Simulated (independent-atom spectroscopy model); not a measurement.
# X-ray reflectivity of VO₂ / Be / Ru / Si

Simulated: specular X-ray reflectivity by Parratt recursion with Névot-Croce roughness and Henke factors; no beam divergence or background; θ is the grazing angle of incidence, not 2θ. Photon energy 8047.8 eV; layers from the top.

| layer | density (g/cm³) | thickness (nm) | roughness of its top (nm) |
| --- | --- | --- | --- |
| VO₂ | 4.08 | 2.86 | 0.82 |
| Be | 1.65 | 11.8 | 0.64 |
| Ru | 12.21 | 7.07 | 0.66 |
| Si | 2.33 | substrate | 0.94 |

| θ (°) | log₁₀ R |
| --- | --- |
| 0.1 | -0.02 |
| 0.15 | -0.03 |
| 0.2 | -0.06 |
| 0.25 | -0.12 |
| 0.3 | -0.14 |
| 0.35 | -0.12 |
| 0.4 | -0.18 |
| 0.45 | -0.37 |
| 0.5 | -0.62 |
| 0.55 | -0.70 |
| 0.6 | -0.85 |
| 0.65 | -1.28 |
| 0.7 | -2.19 |
| 0.75 | -4.89 |
| 0.8 | -3.94 |
| 0.85 | -2.99 |
| 0.9 | -2.32 |
| 0.95 | -2.17 |
| 1 | -2.33 |
| 1.05 | -2.74 |
| 1.1 | -3.09 |
| 1.15 | -3.05 |
| 1.2 | -3.11 |
| 1.25 | -3.39 |
| 1.3 | -3.78 |
| 1.35 | -4.09 |
| 1.4 | -4.22 |
| 1.45 | -4.16 |
| 1.5 | -4.06 |
| 1.55 | -4.06 |
| 1.6 | -4.14 |
| 1.65 | -4.24 |
| 1.7 | -4.34 |
| 1.75 | -4.49 |
| 1.8 | -4.76 |
| 1.85 | -5.15 |
| 1.9 | -5.56 |
| 1.95 | -5.59 |
| 2 | -5.36 |
| 2.05 | -5.23 |
| 2.1 | -5.25 |
| 2.15 | -5.44 |
| 2.2 | -5.81 |
| 2.25 | -6.22 |
| 2.3 | -6.18 |
| 2.35 | -6.03 |
| 2.4 | -6.03 |
| 2.45 | -6.17 |
| 2.5 | -6.44 |
| 2.55 | -6.83 |
| 2.6 | -7.21 |
| 2.65 | -7.22 |
| 2.7 | -7.07 |
| 2.75 | -7.04 |
| 2.8 | -7.12 |
| 2.85 | -7.32 |
| 2.9 | -7.61 |
| 2.95 | -7.96 |
| 3 | -8.20 |
| 3.05 | -8.21 |

The reflectivity stays below one half from 0.45° on. Away from its ends the grid shows 7 minima deeper than 0.02 in log₁₀ R, and log₁₀ R is -8.2 at 3.05°.
